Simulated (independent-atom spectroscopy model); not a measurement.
## EuDyTi₂O₇: electron backscattering and penetration

Material: EuDyTi₂O₇, density 6.442 g/cm³ (from a DFT-relaxed cell). Monte Carlo simulation with 6000 electron tracks, free-atom Dirac elastic cross sections and the Joy-Luo stopping power; no straggling, secondaries or channelling.

Beam tilt 0° from the normal.

| beam (keV) | backscatter coefficient | mean exit energy / beam energy | depth holding 99 % of tracks (nm) | median deposition depth (nm) | radius holding 90 % of exits (nm) |
| --- | --- | --- | --- | --- | --- |
| 10 | 0.33 | 0.71 | 480 | 150 | 250 |
| 15 | 0.34 | 0.71 | 900 | 280 | 500 |
| 25 | 0.34 | 0.72 | 2000 | 630 | 1100 |

Run: 1.2 s of CPU time on 1 thread of Intel(R) Xeon(R) Processor @ 2.60GHz (shared host), peak memory 0.87 GiB.
